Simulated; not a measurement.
Values for one crystal, relaxed and computed with an electronic-structure code at the PBE level (PAW); other levels are named.

* **Volume per atom**: 19.21 Å³
* **Electronic character**: metallic (no gap)
* **Gap with spin–orbit coupling**: about 0.10 eV on the mesh and path
* **Density of states at the Fermi level**: 0.11 states/eV per atom (mean over ±0.08 eV)
* **Formation energy from the elements (no fitted shifts)**: 46 meV/atom
* **Pressure derivative B′**: 4.2
* **Bulk modulus (Birch–Murnaghan fit)**: 140 GPa

Q: Pick the material that matches.
A. ZrAg, rock salt
B. MoRu, rock salt
C. AlCo, rock salt
D. ZrRu, rock salt

A: D, ZrRu, rock salt

Space group Fm-3m (rock salt). The start of the workflow was typed in or built on a structure type; neither database checked (COD, Materials Project) lists it. COD files the formula under space group No. 221, so this cell is another polymorph or a model. Whether it is the stable phase at ambient conditions was not checked. The cell was relaxed with PBE under the symmetry of its start; whether a distortion lowers the energy is not shown. No spin polarisation was allowed. The references are the lowest solids computed at this level, not always the standard phases. Scalar-relativistic: spin–orbit coupling is off unless named, which matters more the heavier the elements.

Potentials: the earlier of the program's two PAW sets.
